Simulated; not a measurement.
Computed properties of Si3Ge

Si3Ge:
```yaml
crystal:
  lattice:
    - [3.88113, 0.00000, 0.00000]
    - [0.00000, 3.88113, 0.00000]
    - [0.00000, 0.00000, 5.47823]
  atoms:
    - { symbol: Si, position: [0.50000, 0.00000, 0.75517] }
    - { symbol: Si, position: [0.00000, 0.00000, 0.00000] }
    - { symbol: Si, position: [0.00000, 0.50000, 0.24483] }
    - { symbol: Ge, position: [0.50000, 0.50000, 0.50000] }
```

Space group P-4m2 (No. 115); conventional cell a = b = 3.881 Å, c = 5.478 Å, α = β = γ = 90.00°.

Method: plane-wave PAW PBEsol. Geometry: relaxed at this level of theory. Other levels are named where they apply.

Cell and energy:

```
Property                                                       Value
-----------------------------------------------------  -------------
Volume per atom                                             20.63 Å³
Density                                                   3.16 g/cm³
Formation energy from the elements (no fitted shifts)  0.011 eV/atom
```

Electronic structure:

```
Quantity                                                                                         Value
--------------------------------------------------------------  --------------------------------------
Band gap                                                                            0.25 eV (indirect)
Valence-band maximum                                                                              at Γ
Conduction-band minimum                                                                           at M
Smallest direct gap on the standard path                                                       0.52 eV
Electron effective mass                                         0.18, 0.40, 0.40 mₑ (principal values)
Electron effective mass with spin–orbit coupling                0.18, 0.40, 0.40 mₑ (principal values)
Weight of the conduction-edge state by species (Voronoi cells)                        Si 83 %, Ge 17 %
Hole effective mass, band 1 of 2 at the edge                            2.3 along x, 0.25 along z (mₑ)
Hole effective mass, band 2 of 2 at the edge                          0.082 along x, 0.25 along z (mₑ)
Hole effective mass with spin–orbit coupling                    0.16, 0.16, 0.24 mₑ (principal values)
Weight of the valence-edge state by species (Voronoi cells)                           Si 73 %, Ge 27 %
HSE06 gap on the PBEsol cell                                                                   0.92 eV
Gap with spin–orbit coupling                                                                   0.21 eV
```

Mechanics:

```
Property                                                                                                    Result
--------------------------------------------  --------------------------------------------------------------------
Bulk modulus (Birch–Murnaghan fit)                                                                        87.4 GPa
Pressure derivative B′                                                                                         4.4
Elastic constants (relaxed ions, GPa)         C11 = 175, C12 = 30.9, C13 = 57.7, C33 = 146, C44 = 71.2, C66 = 45.0
Mechanical stability                                                        stable (all eigenvalues of C positive)
Hill bulk and shear moduli                                                                       87.7 and 59.3 GPa
Young's modulus                                                                                            145 GPa
Poisson's ratio                                                                                               0.22
Debye temperature from the elastic constants                                                                 521 K
```

Phonons:

```
Item                                                                Result
--------------------------------------------------  ----------------------
Highest zone-centre frequency (without LO–TO term)                60.4 meV
Zone-centre stability                               no imaginary mode at Γ
```

The start of the workflow was typed in or built on a structure type; neither database checked (COD, Materials Project) lists it. Its standing as an ambient phase is unchecked. The cell was relaxed with PBEsol under the symmetry of its start. The references are the lowest solids computed at this level, not always the standard phases. Spin–orbit coupling is left out wherever it is not named.

Potentials: the earlier of the program's two PAW sets. The files were generated under PBE; for other functionals the program regenerates the frozen cores, and for LDA and PBEsol the local potential too.
